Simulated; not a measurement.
In r²SCAN+D4 in a plane-wave PAW code, H in the hexagonal phase (P6_3/mmc; H on 4f) relaxes to a = 3.484 Å, c = 5.354 Å.

The Kohn–Sham gap is 9.52 eV (indirect). The valence maximum lies on the K–Γ line, 44 % of the way from K and the conduction minimum at Γ.

The cell was relaxed with r²SCAN+D4 under the symmetry of its start. The substance is a gas or liquid at ambient conditions; this is its low-temperature solid.

Potentials: the later of the program's two PAW sets.
